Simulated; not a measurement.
GaSb:
```yaml
crystal:
  lattice:
    - [3.87126, 0.00000, 0.00000]
    - [-1.93563, 3.35261, 0.00000]
    - [0.00000, 0.00000, 7.14761]
  atoms:
    - { symbol: Ga, position: [0.00000, 0.00000, 0.00000] }
    - { symbol: Ga, position: [0.00000, 0.00000, 0.50000] }
    - { symbol: Sb, position: [0.33333, 0.66667, 0.25000] }
    - { symbol: Sb, position: [0.66667, 0.33333, 0.75000] }
```

Relaxed with PBEsol. Special points in fractions of this cell's reciprocal vectors: Γ (0.000, 0.000, 0.000); M (0.500, 0.000, 0.000); K (0.333, 0.333, 0.000); A (0.000, 0.000, 0.500); L (0.500, 0.000, 0.500); H (0.333, 0.333, 0.500).

Question: List the band energies nearest the Fermi level at these points for the unnamed program at the PBEsol level (PAW).

Answer: In eV from the Fermi level; about four levels below and three above (degenerate sets whole), none deeper than 8.9 eV; points with the same levels are listed once.

```
k                    below                above
-  -----------------------  -------------------
Γ        -7.89 -0.91 -0.44  0.64 0.64 1.26 1.26
M  -5.06 -4.82 -3.93 -1.82       0.63 1.16 1.19
K  -3.16 -3.16 -2.81 -2.81  4.11 4.53 5.35 5.35
A              -5.16 -5.16  0.96 0.96 0.96 0.96
L  -1.36 -1.36 -1.02 -1.02  2.96 2.96 5.40 5.40
H  -0.47 -0.47 -0.40 -0.40  1.69 1.69 7.44 7.44
```

Space group P6_3/mmc (NiAs type). The start of the workflow was typed in or built on a structure type; neither database checked (COD, Materials Project) lists it. It is not the phase usual at ambient conditions (space group No. 216). The cell was relaxed with PBEsol under the symmetry of its start; of distortions, only those at the zone centre were tested. Scalar-relativistic: spin–orbit coupling is off unless named, which matters more the heavier the elements.

Potentials: the earlier of the program's two PAW sets. The files were generated under PBE; for other functionals the program regenerates the frozen cores, and for LDA and PBEsol the local potential too.
